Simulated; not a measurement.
ScIr3 (Cu3Au type, Pm-3m) at seven volumes, the unnamed program at the LDA level (PAW), scaled uniformly. One row is withheld.

```json
[
 {"V (Å³/atom)": "13.188", "P (GPa)": "?"},
 {"V (Å³/atom)": "13.623", "P (GPa)": "20.67"},
 {"V (Å³/atom)": "14.057", "P (GPa)": "9.45"},
 {"V (Å³/atom)": "14.492", "P (GPa)": "0.00"},
 {"V (Å³/atom)": "14.927", "P (GPa)": "-7.95"},
 {"V (Å³/atom)": "15.362", "P (GPa)": "-14.64"},
 {"V (Å³/atom)": "15.796", "P (GPa)": "-20.24"}
]
```

Q: Fit the shown pressures and predict the withheld one.

A: P = (3/2)B₀(x^(7/2) − x^(5/2))[1 + (3/4)(B′ − 4)(x − 1)] with x = (V₀/V)^(2/3). Least squares on the six rows gives V₀ = 14.492 Å³/atom, B₀ = 288 GPa, B′ = 4.77. At V = 13.188, x = 1.0649 and P = 34.03 GPa. The run itself gave 33.99 GPa.

The first step of the workflow began from a Materials Project structure, measured or hypothetical; the Crystallography Open Database copy checked does not list it. Whether it is the stable phase at ambient conditions was not checked. The LDA relaxation kept the symmetry of its start; of distortions, only those at the zone centre were tested. No spin polarisation was allowed. Spin–orbit coupling is left out wherever it is not named.

Potentials: the later of the program's two PAW sets.
